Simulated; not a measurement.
GeTe:
```
CELL_PARAMETERS angstrom
      0.00000     3.00770     3.00770
      3.00770     0.00000     3.00770
      3.00770     3.00770     0.00000
ATOMIC_POSITIONS crystal
  Ge 0.00000 0.00000 0.00000
  Te 0.50000 0.50000 0.50000
```

Relaxed with PBE. Special points in fractions of this cell's reciprocal vectors: Γ (0.000, 0.000, 0.000); X (0.500, 0.000, 0.500); U (0.625, 0.250, 0.625); K (0.375, 0.375, 0.750); L (0.500, 0.500, 0.500); W (0.500, 0.250, 0.750).

Question: List the band energies nearest the valence-band maximum at these points for PBE in a plane-wave PAW code.

Answer: In eV from the valence-band maximum; about four levels below and three above (degenerate sets whole), none deeper than 8.9 eV; points with the same levels are listed once.

```csv
k,below,above
Γ,-4.86 -1.63 -1.63 -1.63,3.59 3.59 3.59
X,-7.15 -5.52 -3.47 -3.47,2.68 5.38 5.38
U,-8.10 -5.08 -2.94 -2.58,3.37 3.78 4.62
L,-1.21 -1.21 0.00,0.38 0.38 0.60
W,-8.10 -4.70 -4.70 -0.38,0.98 5.75 5.75
```

Space group Fm-3m (rock salt). This is a known high-temperature phase of the composition, computed here at zero pressure and temperature. The cell was relaxed with PBE under the symmetry of its start. At this level the phase is dynamically unstable (imaginary phonons). Spin–orbit coupling is left out wherever it is not named.

Potentials: the later of the program's two PAW sets.
